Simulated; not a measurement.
Formation energy of Pa₂N (antifluorite structure)

Computed with an electronic-structure code (plane waves, PAW, 420 eV cutoff): PBEsol, scalar-relativistic, collinear spin, 10×10×10 k-mesh, Gaussian smearing of 0.05 eV. The datasets are the program's generated set soft_2.

The structure was built from a prototype; whether the compound forms in it isn't claimed.

The structure is cubic, space group Fm-3m (No. 225). Conventional cell: a = 5.893 Å, b = 5.893 Å, c = 5.893 Å, α = 90.00°, β = 90.00°, γ = 90.00°. Pa (site symmetry -43m) has 4 N at 2.55 Å as nearest neighbours. N (site symmetry m-3m) has 8 Pa at 2.55 Å as nearest neighbours. (Neighbours are counted to 15 % beyond the shortest distance.)

The elements were computed in their standard states (gases as isolated molecules) with the same datasets, cutoff and functional (metals past bismuth relaxed, though not below 94.5 % of their measured volumes, the rest of the way estimated from pressure and bulk modulus). Absolute energies hang on the potentials; compare differences alone.

Energy of the relaxed cell (3 atoms, smearing extrapolated to zero): -27312.768 eV. Elements, in eV/atom: Pa -13466.883, N -378.472.

Question: What is the formation energy?

Answer: [-27312.768 − (2 × -13466.883 + 1 × -378.472)] / 3 = -0.18 eV/atom, or -17 kJ per mole of atoms.

The value is for 0 K, without zero-point energy and without any correction for the binding of gas molecules. The functional's error in the binding of N₂ enters directly. A negative value shows stability against the elements alone, not against other compounds or structures.

With 31 valence electrons in the calculation's cell and no magnetic order, the bands, two electrons each, can't all be full or empty: band theory demands a metal. (Only strong correlation, outside this picture, could make a Mott insulator of it.)

Spin–orbit coupling, which matters for such heavy elements, is left out. The starting moments died out; a magnetic state reached from other starts isn't excluded.

Timing: 5 of the runs behind this (inputs of 3 atoms) took 7 to 10 s of wall time each (median 9 s), on 4 threads (processor not recorded). The program was a development build.
